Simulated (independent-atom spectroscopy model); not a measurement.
## X-ray reflectivity of La / LiF / SiO₂

Simulated: specular X-ray reflectivity by Parratt recursion with Névot-Croce roughness and Henke factors; no beam divergence or background; θ is the grazing angle of incidence, not 2θ. Photon energy 8047.8 eV; layers from the top.

| layer | density (g/cm³) | thickness (nm) | roughness of its top (nm) |
| --- | --- | --- | --- |
| La | 5.56 | 3.73 | 0.76 |
| LiF | 2.62 | 35.5 | 0.72 |
| SiO₂ | 2.2 | substrate | 0.82 |

(θ (°), log₁₀ R): (0.080, -0.04), (0.110, -0.06), (0.140, -0.08), (0.170, -0.10), (0.200, -0.14), (0.230, -0.33), (0.260, -0.78), (0.290, -0.94), (0.320, -1.15), (0.350, -1.19), (0.380, -1.36), (0.410, -1.48), (0.440, -1.53), (0.470, -1.65), (0.500, -1.78), (0.530, -1.84), (0.560, -1.93), (0.590, -2.07), (0.620, -2.16), (0.650, -2.22), (0.680, -2.34), (0.710, -2.48), (0.740, -2.55), (0.770, -2.64), (0.800, -2.79), (0.830, -2.92), (0.860, -3.00), (0.890, -3.12), (0.920, -3.29), (0.950, -3.42), (0.980, -3.52), (1.010, -3.68), (1.040, -3.89), (1.070, -4.02), (1.100, -4.15), (1.130, -4.38), (1.160, -4.61), (1.190, -4.69), (1.220, -4.85), (1.250, -5.08), (1.280, -5.08), (1.310, -5.05), (1.340, -5.13), (1.370, -5.12), (1.400, -5.02), (1.430, -5.02), (1.460, -5.07), (1.490, -5.05), (1.520, -5.02), (1.550, -5.06), (1.580, -5.12), (1.610, -5.12), (1.640, -5.14), (1.670, -5.22), (1.700, -5.29), (1.730, -5.32), (1.760, -5.37), (1.790, -5.47), (1.820, -5.55), (1.850, -5.61)

The reflectivity stays below one half from 0.23° on. Away from its ends the grid shows 3 minima deeper than 0.02 in log₁₀ R, and log₁₀ R is -5.6 at 1.85°. Above the critical angle this step would barely resolve the fastest fringes.
